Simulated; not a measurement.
Rb2PdSe2:
```cif
data_Pd2Rb4Se4
_chemical_formula_sum 'Rb4 Pd2 Se4'
_space_group_name_H-M_alt 'Immm'
_space_group_IT_number 71
_space_group_name_Hall '-I 2 2'
_cell_length_a 3.80690
_cell_length_b 7.66355
_cell_length_c 10.14827
_cell_angle_alpha 90.000
_cell_angle_beta 90.000
_cell_angle_gamma 90.000
loop_
_atom_site_label
_atom_site_type_symbol
_atom_site_symmetry_multiplicity
_atom_site_Wyckoff_symbol
_atom_site_fract_x
_atom_site_fract_y
_atom_site_fract_z
_atom_site_occupancy
Rb1 Rb 4 j 0.00000 0.50000 0.19457 1
Pd1 Pd 2 a 0.00000 0.00000 0.00000 1
Se1 Se 4 h 0.50000 0.21267 0.00000 1
```
(The calculation used a cell of 5 atoms; values per cell refer to that cell.)

Relaxed at zero pressure with r²SCAN (plane waves, PAW).

Task: The volume is lowered by 6 % and shape and atoms relax at that volume. What pressure results, and how do the axes share the change?

Result: 2.1 GPa; a -1.2 %, b -2.5 %, c -2.5 %; the energy rises by 11 meV/atom.

Task: The gap sampled on the k-mesh is 1.13 eV before. And after?

Result: 1.15 eV. This rise is within the error of the k-mesh (before compression, the gap along the band path is 1.11 eV), so it doesn't show that the true gap widens.

Task: Give the new structure.

Result: 
Space group Immm (No. 71); a = 3.762 Å, b = 7.475 Å, c = 9.897 Å, α = 90.00°, β = 90.00°, γ = 90.00°

```tsv
atom	site	symmetry	x	y	z
Rb	4j	mm2	0.0000	0.5000	0.1950
Pd	2a	mmm	0.0000	0.0000	0.0000
Se	4h	m2m	0.5000	0.2177	0.0000
```

The phase is kept; no other phase was compared at this pressure.

The first step of the workflow began from a Materials Project structure, measured or hypothetical; the Crystallography Open Database copy checked does not list it. Its standing as an ambient phase is unchecked. Symmetry was held in the r²SCAN relaxation; its stability against distortions is not shown here. The run is not spin-polarised. Spin–orbit coupling is left out wherever it is not named.

Potentials: the later of the program's two PAW sets.
